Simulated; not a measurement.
# ThSi2Pd2: settings compared

The input file (plane waves):

```yaml
crystal:
  lattice:
    - [-2.08161569, 2.08161569, 4.93184323]
    - [2.08161569, -2.08161569, 4.93184323]
    - [2.08161569, 2.08161569, -4.93184323]
  atoms:
    - { symbol: Pd, position: [0.75, 0.25, 0.5] }
    - { symbol: Pd, position: [0.25, 0.75, 0.5] }
    - { symbol: Si, position: [0.375, 0.375, 0.0] }
    - { symbol: Si, position: [0.625, 0.625, 0.0] }
    - { symbol: Th, position: [0.0, 0.0, 0.0] }
  symmetry: { tolerance: 0.0003 }
kpoints:
  mp_grid: { grid: [6, 6, 6], shift: [0, 0, 0] }
magnetization:
  spin_polarized: false
scf:
  occupations: { method: fermi_dirac }
hamiltonian:
  pseudopotentials: { kind: paw }
  xc: r2scan
basis:
  ecutwfc: 500
output:
  forces: true
  stress: true
  eigenvalues: true
```

The command:

```bash
dft run input.yaml --threads 1 --pin off --max-ram 2560MiB --backend cpu --events-out ev --progress --plain --runs-dir out
```

Origin of the cell: a database entry, scaled a little.

The smearing width isn't typed, so it takes its default of 0.1 eV.

Output of this run (shortened):

```
SCF iter   1: F=—  HF=-28498.802634 eV  Δρ=1.36e-2  dr2=2.91e-1  dr2_τ=5.44e-2
SCF iter   2: F=—  HF=-28498.863873 eV  Δρ=6.39e-3  dr2=4.07e-2  dr2_τ=4.19e-3
SCF iter   3: F=—  HF=-28498.858706 eV  Δρ=2.66e-3  dr2=1.24e-2  dr2_τ=3.65e-4
SCF iter   4: F=—  HF=-28498.857329 eV  Δρ=7.75e-4  dr2=3.94e-4  dr2_τ=3.70e-5
SCF iter   5: F=—  HF=-28498.857435 eV  Δρ=2.15e-4  dr2=7.80e-5  dr2_τ=2.24e-6
SCF iter   6: F=—  HF=-28498.857529 eV  Δρ=4.69e-5  dr2=1.36e-6  dr2_τ=9.03e-8
SCF iter   7: F=—  HF=-28498.857530 eV  Δρ=1.30e-5  dr2=1.62e-7  dr2_τ=2.85e-9
SCF iter   8: F=-28498.857530 eV  HF=-28498.857530 eV  Δρ=4.28e-6  dr2=1.78e-8  dr2_τ=3.81e-10
SCF 1 converged in 8 iterations: F = -28498.857530 eV  dr2 = 1.78e-8
SCF converged after 8 iterations
Free energy (F): -28498.857530 eV
Harris-Foulkes:  -28498.857530 eV  (|F-HF|=2.13e-8)
Internal energy: -28498.781819 eV  (E = F + TS)
E sigma→0 (E₀):  -28498.819675 eV
Entropy (-TS):   -0.075711 eV (-15.142 meV/atom)
Fermi energy:    16.701355 eV
--- Per-component energies (eV) ---
  E_band       = -379.264324
  E_kinetic    = 1346.461588
  E_local      = -5730.638783  (includes V_loc(G=0)·N_el)
  E_nonlocal   = 634.911540
  E_hartree    = 2416.516459
  E_xc         = -803.634758
  E_vxc        = -772.287037  (∫ρ·V_xc dr)
  E_paw        = -20656.101147  (= ΣΔE_a)
  E_vpaw       = -740.325066  (= ΣTr[D̂ρ^β])
  E_aug_tail   = 0.000226  (compensation charges beyond the density's cutoff)
  E_vtau       = 49.580543  (kinetic-family band-sum trace: ∫τ·v_τ [+ j·A + Jᵃ·Aᵃ] dr)
  E_ewald      = -5705.387705
  E_core_change = -0.909240  (= ΣΔE_core)
  E_smearing   = -0.075711  (= −TS)
  Σ components = -28498.857530   (vs F -28498.857530, Δ=0.00e0)
--- Forces (eV/Å), atoms counted from 1 ---
  atom   1  Pd     0.000000    -0.000000     0.000000
  atom   2  Pd     0.000000     0.000000     0.000000
  atom   3  Si     0.000000     0.000000     1.275834
  atom   4  Si     0.000000     0.000000    -1.275834
  atom   5  Th     0.000000     0.000000     0.000000
  max |Σ_I F_I| component: 4.44e-16 eV/Å
--- Stress (GPa, compression-positive) ---
        9.324737       0.000000      -0.000000
        0.000000       9.324737      -0.000000
        0.000000       0.000000       7.409749
  P = ⅓ Tr σ = 8.6864 GPa (86.864 kbar)
```

The same input was run again with these changes:

1. `scf.mixing.preconditioner` default → none; `scf.initial_density.chi_scale` default → 0.0; `basis.xc_grid` default → 3
2. `scf.mixing.algorithm` default → msr1; `scf.mixing.beta` default → 0.3
3. `scf.mixing.algorithm` default → broyden; `scf.mixing.beta` default → 0.05
4. `basis.ecutwfc` 500 → "30 meV"; `scf.max_iter` default → 60

| run | end | SCF iterations | P (GPa) | max force component (eV/Å) | gap on mesh (eV) | moment (μB) | ΔE(σ→0) (meV/atom) |
| --- | --- | --- | --- | --- | --- | --- | --- |
| base | converged | 8 | 8.69 | 1.276 | none | – | 0 |
| 1 | converged | 11 | 8.69 | 1.276 | none | – | 0.00 |
| 2 | converged | 8 | 8.69 | 1.276 | none | – | 0.00 |
| 3 | converged | 17 | 8.69 | 1.276 | none | – | 0.00 |
| 4 | input refused | 0 | – | – | – | – | – |

Energies are compared only where functional, datasets, charge and starting cell are the same.

Caveats of the base run: no spin-orbit coupling, though heavy elements are present; the k mesh is coarse if the cell is a metal.

The base run ran for 14 s on 1 thread of Arm Neoverse V2, on a shared host, peak memory 0.83 GiB, from the program's own first density.
